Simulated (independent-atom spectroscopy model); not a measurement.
# Angle-resolved photoemission from 0.4 nm ZnSe on SiC

Model calculation of the angle-resolved photoelectron peak ratio of a uniform film on a substrate, with effective attenuation lengths from TPP-2M inelastic mean free paths (nominal band gaps) corrected for elastic scattering by the single-scattering albedo, Dirac-Hartree-Slater cross sections, magic-angle geometry in the dipole approximation. Angles are from the surface normal. Film ZnSe (5.11 g/cm³) on SiC (3.21 g/cm³), photon energy 1486.7 eV, peaks Zn 2p3/2 (film) and C 1s (substrate).

Attenuation lengths: 0.888 nm for the film peak in the film, 1.91 nm for the substrate peak in the film and 2.32 nm in the substrate.

The ratio is R = R∞·[1 − exp(−d/(L_f cos θ))]/exp(−d/(L_s cos θ)), with L_f and L_s the first two lengths and R∞ = 3.233 the ratio of the bulk signals, which holds the third.

| emission angle (°) | film/substrate ratio |
| --- | --- |
| 0 | 1.45 |
| 10 | 1.47 |
| 20 | 1.54 |
| 30 | 1.67 |
| 40 | 1.89 |
| 45 | 2.05 |
| 50 | 2.26 |
| 55 | 2.54 |
